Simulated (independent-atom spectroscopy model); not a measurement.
Simulated microprobe data: single-scattering Monte Carlo (8000 tracks, Dirac elastic cross sections, Joy-Luo stopping), k-ratios against notional pure-element standards, absorption on the way out, no fluorescence or Coster-Kronig feeding. H to Be give no line.

Problem. At 15 keV and take-off angle 40° a compound of density 18.812 g/cm³ gives the k-ratios V Kα 0.0892, Ir Mα 0.892. It holds only these elements. What is its simplest formula?

Solution. The composition follows by iterating the matrix correction: VIr₃, with mass fractions V 8.1 %, Ir 91.9 %. The matrix corrections, mass fraction over k-ratio, are V 0.91, Ir 1.03; the escaping fractions of the generated X-rays are V 0.87, Ir 0.75.

Run: 0.54 s of CPU time on 1 thread of Intel(R) Xeon(R) Processor @ 2.60GHz (shared host), peak memory 0.87 GiB. The time includes the standards where they had not yet been cached.
